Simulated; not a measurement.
Relaxed-ion elastic tensor of K2Sn2O3 in space group I2_13 (No. 199; K on 8a, Sn on 8a, O on 12b) in GPa (Voigt order), DFT-PBEsol with PAW potentials; density 4.21 g/cm³, 20.51 Å³ per atom.

```
43.3  16.1  16.1   0.0   0.0   0.0
16.1  43.3  16.1   0.0   0.0   0.0
16.1  16.1  43.3   0.0   0.0   0.0
 0.0   0.0   0.0  19.7   0.0   0.0
 0.0   0.0   0.0   0.0  19.7   0.0
 0.0   0.0   0.0   0.0   0.0  19.7
```

**Question.** Is the crystal mechanically stable?

**Answer.** Yes: the smallest eigenvalue of C is 19.7 GPa.

**Question.** Work out the Voigt, Reuss and Hill averages.

**Answer.** K_V = 25.2, K_R = 25.2, K_H = 25.2; G_V = 17.3, G_R = 16.7, G_H = 17.0 GPa.

**Question.** Give Young's modulus, Poisson's ratio, Pugh's ratio and the universal anisotropy index.

**Answer.** E = 9KG/(3K + G) = 41.6 GPa; ν = 0.22; K/G = 1.48 (brittle by the Pugh limit of 1.75); A_U = 5G_V/G_R + K_V/K_R − 6 = 0.17.

**Question.** Estimate the sound speeds and the Debye temperature.

**Answer.** v_l = √((K + 4G/3)/ρ) = 3370 m/s, v_t = √(G/ρ) = 2010 m/s, mean 2230 m/s; Θ = (h/k)(3n/4πV)^(1/3) v_m = 242 K.

**Question.** Give the Zener ratio and Young's modulus along [100], [110] and [111].

**Answer.** A = 2C44/(C11 − C12) = 1.45; 1/E = S11 − 2(S11 − S12 − S44/2)Γ with Γ = 0, 1/4, 1/3 gives 34.6, 43.1, 46.9 GPa.

**Question.** Solve the Christoffel equation for the three sound speeds along [100], [110], [111].

**Answer.** Eigenvalues of C_ijkl n_j n_l equal ρv² (piezoelectric stiffening left out). In km/s, slowest first: [100] 2.17, 2.17, 3.21; [110] 1.80, 2.17, 3.43; [111] 1.93, 1.93, 3.50.

The first step of the workflow began from a Materials Project structure, measured or hypothetical; the Crystallography Open Database copy checked does not list it. COD files the formula under space group No. 166. Whether it is the stable phase at ambient conditions was not checked. The cell was relaxed with PBEsol under the symmetry of its start; its stability against distortions is not shown here. Scalar-relativistic: spin–orbit coupling is off unless named, which matters more the heavier the elements.

Potentials: the earlier of the program's two PAW sets. The files were generated under PBE; for other functionals the program regenerates the frozen cores, and for LDA and PBEsol the local potential too.
